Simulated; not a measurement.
## SiMo₆C: course of a relaxation

All numbers below come from an electronic-structure code, DFT PBEsol, scalar-relativistic, plane waves, PAW. Run with 420 eV cutoff, 8×8×8 k-mesh, Gaussian smearing of 0.10 eV, no spin polarisation.

What was changed: 2 of 4 Si sites taken by C, cell and atoms relaxed.

Command:

```bash
dft run input.yaml --threads 2 --pin off --max-ram 5120MiB --backend cpu --events-out ev --progress --plain --runs-dir out
```

Input:

```yaml
crystal:
  lattice:
    - [-4.7659897167, 4.7659897167, 0.0]
    - [0.0, 4.7659897167, -4.7659897167]
    - [-4.7659897167, 0.0, -4.7659897167]
  atoms:
    - { symbol: C, position: [0.75, 0.75, 0.75] }
    - { symbol: Si, position: [0.25, 0.25, 0.25] }
    - { symbol: Si, position: [0.0, 0.0, 0.0] }
    - { symbol: C, position: [0.5, 0.5, 0.5] }
    - { symbol: Mo, position: [0.875, 0.625, 0.125] }
    - { symbol: Mo, position: [0.375, 0.125, 0.625] }
    - { symbol: Mo, position: [0.625, 0.875, 0.375] }
    - { symbol: Mo, position: [0.125, 0.375, 0.875] }
    - { symbol: Mo, position: [0.125, 0.625, 0.375] }
    - { symbol: Mo, position: [0.625, 0.125, 0.875] }
    - { symbol: Mo, position: [0.375, 0.875, 0.125] }
    - { symbol: Mo, position: [0.875, 0.375, 0.625] }
    - { symbol: Mo, position: [0.375, 0.625, 0.875] }
    - { symbol: Mo, position: [0.875, 0.125, 0.375] }
    - { symbol: Mo, position: [0.125, 0.875, 0.625] }
    - { symbol: Mo, position: [0.625, 0.375, 0.125] }
basis:
  ecutwfc: 420
kpoints:
  mp_grid: { grid: [8, 8, 8] }
hamiltonian:
  xc: pbesol
scf:
  occupations: { method: gaussian, width: 0.1 }
output:
  forces: true
  stress: true
  eigenvalues: true
  write_density: true
  write_potential: true
  elf: true
  volumetric_format: npy
relax:
  adjacent_minimum: "off"
  f_tol: 0.015
  max_steps: 60
  cell: { stress_tol: 0.15 }
```

F is the free energy. Steps run on the plane waves of an earlier cell, but the last one, and at times one on the way, on a freshly chosen basis, so a repeated geometry can differ a little in energy.

At step 2 the energy rises: a step can overshoot before the optimiser corrects it.

Steps:

```tsv
step	F − F(1) (eV)	largest force component (eV/Å)	V (Å³/atom)	P (GPa)
1	0.0000	0.816	13.532	0.75
2	0.1653	1.028	13.385	4.89
3	-0.4302	0.060	13.574	-1.01
4	-0.4351	0.009	13.524	0.03
5	-0.4350	0.009	13.524	0.03
```

Relaxed structure:

```cif
data_structure
_symmetry_space_group_name_H-M 'P 1'
_symmetry_Int_Tables_number 1
_cell_length_a 6.7388
_cell_length_b 6.7388
_cell_length_c 6.7388
_cell_angle_alpha 60.000
_cell_angle_beta 60.000
_cell_angle_gamma 60.000
_cell_volume 216.38
loop_
_atom_site_label
_atom_site_type_symbol
_atom_site_fract_x
_atom_site_fract_y
_atom_site_fract_z
_atom_site_occupancy
C1 C 0.75000 0.75000 0.75000 1
Si1 Si 0.25000 0.25000 0.25000 1
Si2 Si 0.00000 0.00000 0.00000 1
C2 C 0.50000 0.50000 0.50000 1
Mo1 Mo 0.86575 0.62500 0.12500 1
Mo2 Mo 0.38425 0.12500 0.62500 1
Mo3 Mo 0.62500 0.86575 0.38425 1
Mo4 Mo 0.12500 0.38425 0.86575 1
Mo5 Mo 0.12500 0.62500 0.38425 1
Mo6 Mo 0.62500 0.12500 0.86575 1
Mo7 Mo 0.38425 0.86575 0.12500 1
Mo8 Mo 0.86575 0.38425 0.62500 1
Mo9 Mo 0.38425 0.62500 0.86575 1
Mo10 Mo 0.86575 0.12500 0.38425 1
Mo11 Mo 0.12500 0.86575 0.62500 1
Mo12 Mo 0.62500 0.38425 0.12500 1
```

Symmetry: F4_132, No. 210, cubic system. Conventional cell: a = 9.530 Å, b = 9.530 Å, c = 9.530 Å, α = 90.00°, β = 90.00°, γ = 90.00°. C (site symmetry 23) has 12 Mo at 2.62 Å as nearest neighbours. Around Si (site symmetry 23) lie 12 Mo at 2.70 Å. Mo (site symmetry 2) is surrounded by 2 Mo at 2.38 Å and 2 C at 2.62 Å and 2 Si at 2.70 Å.

The run converged. Time: 4.7 min on 2 threads of Arm Neoverse V1 (shared host), peak memory 0.9 GiB.